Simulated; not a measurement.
Tc (dhcp (α-La type)), relaxed with PBEsol (plane waves, PAW): a = b = 2.724 Å, c = 8.723 Å, α = β = 90.00°, γ = 120.00°.

Problem. The same phase is relaxed and computed with LDA in the same code. What is the cell now?

Solution. a = 2.7095 Å, b = 2.7095 Å, c = 8.6698 Å, α = 90.00°, β = 90.00°, γ = 120.00°.

Not the usual ambient phase: Tc, dhcp (α-La type). All cells were relaxed under the symmetry of their starts (and spin orders); stability against distortions was not tested throughout. Rows with no word on spin ran without spin polarisation. Scalar-relativistic: spin–orbit coupling is off unless named, which matters more the heavier the elements.

Potentials: the later of the program's two PAW sets.

The program is a plane-wave DFT code.
